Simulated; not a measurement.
The elements of this relaxed trial crystal are hidden behind letters.

```
lattice vectors (Å)
   6.7071    0.0000    0.0000
  -3.3536    5.8085    0.0000
   0.0000    0.0000    4.3048
fractional positions
X 0.0000 0.0000 0.5000
Z 0.5000 0.0000 0.0000
Z 0.0000 0.5000 0.0000
Z 0.5000 0.5000 0.0000
```

The calculation used DFT PBE, scalar-relativistic, plane waves, PAW. Cutoff 420 eV, Γ-centred 12×12×10 mesh (4-atom cell), Gaussian smearing of 0.10 eV, no spin polarisation.

| Quantity | Value |
| --- | --- |
| Space group | P6/mmm (No. 191) |
| Conventional cell | a = 6.707 Å, c = 4.305 Å |
| Volume per atom | 41.93 Å³ |
| Density | 4.46 g/cm³ |
| Energy over the elements | +0.15 eV/atom |
| Gap on the 12×12×10 mesh of the 4-atom cell | 0 eV (a metal) |

Energies are uncorrected and count from the elements' standard states at the same level.

Problem. X is a p-block element of period 4 and Z is a p-block element of period 5. Which elements are they?

Solution. X = Ga, Z = I, so the formula is GaI3. Density times volume gives a mean mass of 4.46 × 41.93/1.6605 = 112.6 u per atom, and this set has 112.6 u. Among the elements that the hints allow, noble gases aside, only these give it. 

Weakly bound directions are ill-defined at this level, which has no dispersion term. These runs have no spin–orbit coupling, which can matter for I. Symmetry constrained the relaxation, so the result can be a saddle point.

Wall times with 4 atoms in the input, where recorded: PBE single point, 9.8 s; PBE cell relaxation (2 runs), 2.2 to 5.5 min each. They ran on one thread of Arm Neoverse N1. Launch command: `dft run input.yaml --threads 1 --pin off --max-ram 2048MiB --backend cpu --events-out ev --progress --plain --runs-dir out`. This isn't a like-for-like benchmark. The hosts were shared, so the times are rough. The program was a development build.
